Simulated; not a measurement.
## Data sheet: HfCo₃B₂ (DFT)

HfCo$_{3}$B$_{2}$:
```
HfCo3B2
1.0
    4.79466     0.00000     0.00000
   -2.39733     4.15230     0.00000
    0.00000     0.00000     3.02143
B Co Hf
2 3 1
Direct
  0.33333   0.66667   0.00000
  0.66667   0.33333   0.00000
  0.50000   0.00000   0.50000
  0.50000   0.50000   0.50000
  0.00000   0.50000   0.50000
  0.00000   0.00000   0.00000
```

Space group P6/mmm (No. 191); conventional cell a = 4.7947 Å, b = 4.7947 Å, c = 3.0214 Å, α = 90.00°, β = 90.00°, γ = 120.00°.

Method: DFT-r²SCAN with PAW potentials. Structure relaxed to zero pressure with the same functional. Other levels are named where they apply.

Cell and energy:

- Volume per atom = 10.03 Å³
- Density = 10.40 g/cm³
- Formation energy from the elements (no fitted shifts) = -0.49 eV/atom

Electronic structure:

Electronic character: metallic (no gap)
Density of states at the Fermi level: 0.34 states/eV per atom (mean over ±0.08 eV)

Magnetism:

- Magnetic order: non-magnetic (starting moments vanished)

Mechanics:

Bulk modulus (Birch–Murnaghan fit): 271 GPa
Pressure derivative B′: 4.2

Charges:

- Bader charges = B -0.45, Co -0.30, Hf +1.81 e

The workflow started from an entry of the Crystallography Open Database (COD). Whether it is the stable phase at ambient conditions was not checked. Symmetry was held in the r²SCAN relaxation; its stability against distortions is not shown here. The workflow began spin-polarised and lost its moments. The references are the lowest solids computed at this level, not always the standard phases. Scalar-relativistic: spin–orbit coupling is off unless named, which matters more the heavier the elements.

Potentials: the later of the program's two PAW sets.
